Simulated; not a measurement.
A run. Input:

Input:
```yaml
crystal:
  lattice:
    - [5.5103880976, 0.0, 0.0]
    - [0.0, 5.5103880976, 0.0]
    - [0.0, 0.0, 3.2762178183]
  atoms:
    - { symbol: Mg, position: [0.32052145, 0.67947855, 0.0] }
    - { symbol: Mg, position: [0.67947855, 0.32052145, 0.0] }
    - { symbol: Mg, position: [0.82052145, 0.82052145, 0.5] }
    - { symbol: Mg, position: [0.17947855, 0.17947855, 0.5] }
    - { symbol: O, position: [0.3165851527, 0.3165851527, 0.0] }
    - { symbol: O, position: [0.6834148473, 0.6834148473, 0.0] }
    - { symbol: O, position: [0.1834148473, 0.8165851527, 0.5] }
    - { symbol: O, position: [0.8165851527, 0.1834148473, 0.5] }
kpoints:
  mp_grid: { grid: [5, 5, 8] }
  band_path:
    path:
      - [[0.0, 0.0, 0.0], [0.0, 0.5, 0.0], [0.5, 0.5, 0.0], [0.0, 0.0, 0.0], [0.0, 0.0, 0.5], [0.0, 0.5, 0.5], [0.5, 0.5, 0.5], [0.0, 0.0, 0.5]]  # Γ-X-M-Γ-Z-R-A-Z
      - [[0.0, 0.5, 0.0], [0.0, 0.5, 0.5]]  # X-R
      - [[0.5, 0.5, 0.0], [0.5, 0.5, 0.5]]  # M-A
      - [VBM, CBM]
    npoints: 12
basis: { xc_grid: 2 }
hamiltonian:
  xc: pbesol
  pseudopotentials: { kind: paw }
scf:
  n_extra_bands: 16
  convergence: { dr2_threshold: 0.0000000001 }
  occupations: { method: fixed }
checkpoint: { write: static.run }
output:
  forces: true
  stress: true
  eigenvalues: true
  cutoff_correction: 700 eV
  dos:
    e_range: [-15.0, 12.0]
    de: 0.05
    nscf_kmesh: { grid: [8, 8, 13] }
    projected: { site_lists: { cell: [Mg, O] } }
```

Output (shortened):

```
Pseudopotential: Mg, paw, valence charge 10
Pseudopotential: O, paw, valence charge 6
Functional definition: PBEsol
Crystal: 8 atoms, lattice volume = 99.480 Å³
Basis set: ecut = 420 eV, 1935 PW (Γ), exchange–correlation on 80×80×48 points (8 copies of the dense FFT grid, shifted against one another)
Bands: 48, of which v1, the nominal top of the filled ones, is band 32 counted from 1 (31 counted from 0)
Symmetry: 16 space group operations
Space group: P42/mnm (ITA 136), of the structure as read, at distance tolerance 4.6e-5 Å
k-points: 30 of 200
SCF iter   1: F=—  HF=-9902.389861 eV  |F-HF|=—  |Δ(HF+E_count)|=         —  Δρ=1.33e-2  dr2=1.51e-1  ethr=1.77e-3  ⟨swp⟩=4.9  Hψ=5135  notcnv=0  defer=401
preconditioner: auto → Resta (q_TF=auto, 2.535 Å⁻¹)
SCF iter   2: F=—  HF=-9902.349546 eV  |F-HF|=—  |Δ(HF+E_count)|=   4.03e-2  Δρ=3.16e-3  dr2=4.35e-3  ethr=2.36e-4  ⟨swp⟩=2.0  Hψ=2084  notcnv=0  defer=416
SCF iter   3: F=—  HF=-9902.348390 eV  |F-HF|=—  |Δ(HF+E_count)|=   1.16e-3  Δρ=8.85e-4  dr2=5.32e-4  ethr=6.80e-6  ⟨swp⟩=2.1  Hψ=1574  notcnv=0  defer=420
SCF iter   4: F=—  HF=-9902.348448 eV  |F-HF|=—  |Δ(HF+E_count)|=   5.84e-5  Δρ=1.98e-4  dr2=4.20e-5  ethr=8.32e-7  ⟨swp⟩=2.9  Hψ=2116  notcnv=0  defer=420
SCF iter   5: F=—  HF=-9902.348378 eV  |F-HF|=—  |Δ(HF+E_count)|=   7.04e-5  Δρ=2.85e-5  dr2=7.31e-7  ethr=6.56e-8  ⟨swp⟩=2.0  Hψ=1459  notcnv=0  defer=330
SCF iter   6: F=—  HF=-9902.348380 eV  |F-HF|=—  |Δ(HF+E_count)|=   2.25e-6  Δρ=5.30e-6  dr2=2.54e-8  ethr=1.14e-9  ⟨swp⟩=2.0  Hψ=1888  notcnv=0  defer=330
SCF iter   7: F=—  HF=-9902.348380 eV  |F-HF|=—  |Δ(HF+E_count)|=   7.43e-9  Δρ=1.26e-6  dr2=1.22e-9  ethr=3.97e-11  ⟨swp⟩=2.0  Hψ=2068  notcnv=0  defer=330
SCF iter   8: F=-9902.348380 eV  HF=-9902.348380 eV  |F-HF|=1.46e-11  |Δ(HF+E_count)|=  6.24e-10  Δρ=1.43e-7  dr2=2.47e-11  ethr=1.00e-12  ⟨swp⟩=13.0  Hψ=8665  notcnv=0
SCF 1 converged in 8 iterations: F = -9902.348380 eV  dr2 = 2.47e-11
NSCF: frozen V_eff on 40 k-points
NSCF: frozen V_eff on 40 k-points
NSCF: frozen V_eff on 40 k-points
NSCF: frozen V_eff on 16 k-points
NSCF: frozen V_eff on 5 k-points
NSCF: frozen V_eff on 14 k-points
NSCF: frozen V_eff on 16 k-points
NSCF: frozen V_eff on 16 k-points
NSCF: frozen V_eff on 16 k-points
NSCF: frozen V_eff on 124 k-points
NSCF: frozen V_eff on 105 k-points
SCF converged after 8 iterations
Free energy (F): -9902.348380 eV
Harris-Foulkes:  -9902.348380 eV  (|F-HF|=1.46e-11)
Internal energy: -9902.348380 eV  (E = F + TS)
E sigma→0 (E₀):  -9902.348380 eV
Estimated correction to a cutoff of 700 eV: -0.024625 eV
Fermi energy:    4.178593 eV
--- Per-component energies (eV) ---
  E_band       = -1370.218150
  E_kinetic    = 1013.293257
  E_local      = -7738.827690  (includes V_loc(G=0)·N_el)
  E_nonlocal   = 576.095739
  E_hartree    = 2776.632848
  E_xc         = -411.984484
  E_vxc        = -530.552657  (∫ρ·V_xc dr)
  E_paw        = -1731.641909  (= ΣΔE_a)
  E_vpaw       = -243.502418  (= ΣTr[D̂ρ^β])
  E_aug_tail   = 0.009880  (compensation charges beyond the density's cutoff)
  E_ewald      = -4386.302622
  E_core_change = 0.376601  (= ΣΔE_core)
  E_smearing   =  0.000000  (= −TS)
  E_closure    = 0.000000  (closes the sum)
  Σ components = -9902.348380   (vs F -9902.348380, Δ=0.00e0)
  [band-id]    e_kinetic+e_local+e_nonlocal+2·e_hartree+e_vxc+e_vpaw+e_augmentation_tail = -1370.218193   (vs E_band -1370.218150, Δ=-4.28e-5)
--- Forces (eV/Å), atoms counted from 1 ---
  atom   1  Mg     0.00000154    -0.00000154     0.00000000
  atom   2  Mg    -0.00000154     0.00000154     0.00000000
  atom   3  Mg     0.00000154     0.00000154     0.00000000
  atom   4  Mg    -0.00000154    -0.00000154     0.00000000
  atom   5  O     -0.00010999    -0.00010999     0.00000000
  atom   6  O      0.00010999     0.00010999     0.00000000
  atom   7  O      0.00010999    -0.00010999     0.00000000
  atom   8  O     -0.00010999     0.00010999     0.00000000
  max |Σ_I F_I| component: 1.84e-18 eV/Å
--- Stress (GPa, compression-positive) ---
       -0.007935       0.000000       0.000000
        0.000000      -0.007935       0.000000
        0.000000       0.000000      -0.004314
  P = ⅓ Tr σ = -0.0067 GPa (-0.067 kbar)
--- Band table (eV; the first three rows and the last of 30) ---
  k-point 0: bands = ["-67.0424", "-67.0393", "-67.0373", "-67.0373", "-34.0286", "-34.0256", "-34.0255", "-34.0255", "-34.0054", "-33.9963", "-33.9790", "-33.9691", "-33.9691", "-33.9666", "-33.9654", "-33.9654", "-11.7033", "-10.9920", "-10.9920", …
  k-point 1: bands = ["-67.0422", "-67.0392", "-67.0372", "-67.0372", "-34.0270", "-34.0251", "-34.0251", "-34.0246", "-34.0060", "-33.9971", "-33.9816", "-33.9722", "-33.9722", "-33.9703", "-33.9653", "-33.9653", "-11.6433", "-10.9631", "-10.9631", …
  k-point 2: bands = ["-67.0415", "-67.0393", "-67.0369", "-67.0369", "-34.0241", "-34.0241", "-34.0225", "-34.0220", "-34.0077", "-33.9995", "-33.9879", "-33.9794", "-33.9793", "-33.9793", "-33.9653", "-33.9653", "-11.4827", "-10.9045", "-10.8921", …
  k-point 29: bands = ["-67.0399", "-67.0399", "-67.0365", "-67.0365", "-34.0268", "-34.0266", "-34.0164", "-34.0162", "-34.0134", "-34.0134", "-33.9882", "-33.9874", "-33.9862", "-33.9861", "-33.9654", "-33.9649", "-11.0467", "-11.0463", "-10.8132", …
```

Cost: about 100 core-seconds (a rough figure) on shared cores.

Space group P4_2/mnm. The start of the workflow was typed in or built on a structure type; neither database checked (COD, Materials Project) lists it. It is not the phase usual at ambient conditions (space group No. 225). Symmetry was held in the PBEsol relaxation; phonons on a q-mesh show no instability.

Potentials: the later of the program's two PAW sets.

The program is a plane-wave DFT code.
